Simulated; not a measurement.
Question: Monolayer Au (flat honeycomb-type, P6/mmm in the vacuum cell, 2 atoms) is relaxed with r²SCAN+D4 in a plane-wave PAW code. What in-plane lattice constant results?

Answer: a = 4.414 Å.

Electronic character: metallic. Work function: 5.87 eV.

The layer was typed in or built on a layer type; whether it exists free-standing was not checked. It is flat by the symmetry kept. The cell was relaxed with r²SCAN+D4 under the symmetry of its start; whether a distortion lowers the energy is not shown. The pairwise dispersion correction was not fitted to metals. Spin–orbit coupling is left out wherever it is not named.

Potentials: the later of the program's two PAW sets.
